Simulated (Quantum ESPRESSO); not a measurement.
```yaml
crystal:
  lattice:
    - [3.64662, 0.00000, 0.00000]
    - [0.00000, 3.64662, 0.00000]
    - [0.00000, 0.00000, 6.27332]
  atoms:
    - { symbol: Rb, position: [0.00000, 0.00000, 0.00000] }
    - { symbol: Al, position: [0.50000, 0.50000, 0.50000] }
    - { symbol: F, position: [0.50000, 0.50000, 0.78163] }
    - { symbol: F, position: [0.50000, 0.50000, 0.21837] }
    - { symbol: F, position: [0.50000, 0.00000, 0.50000] }
    - { symbol: F, position: [0.00000, 0.50000, 0.50000] }
```
The geometry is a computed Materials Project entry, not a measured one. It is RbAlF4 in P4/mmm; whether this form has been observed was not checked. Stability against distortions was not tested. Forces on the atoms reach 0.30 eV/Å at this level.

A lattice sum over point charges, one formal value an element (Rb +1, Al +3, F -1), with no Sternheimer factor, costs far less than a self-consistent run. Taken along the main axis of each site's self-consistent tensor, it gives:

| site | V along that axis, point charges (a.u.) |
|---|---|
| Rb (atom 1) | 0.007 |
| Al (atom 2) | -0.019 |
| F1 (atoms 3, 4) | 0.126 |
| F2 (atoms 5, 6) | 0.241 |

Task: How do the values of a PBE PAW density (pw.x of a modified build of Quantum ESPRESSO, JTH datasets) with the all-electron reconstruction of Petrilli and co-workers compare?

Result: 
| site | Vzz, PAW (a.u.) | PAW over point charges |
|---|---|---|
| Rb | 0.095 | 14 |
| Al | -0.280 | 15 |
| F1 | 0.619 | 4.9 |
| F2 | 1.215 | 5.0 |
  Cores are frozen. Against all-electron runs on small test molecules, this scheme's |Vzz| missed by −7 % on Al, −6 to +4 % (−29 % in KF) on F. Rb had no test against all-electron runs.
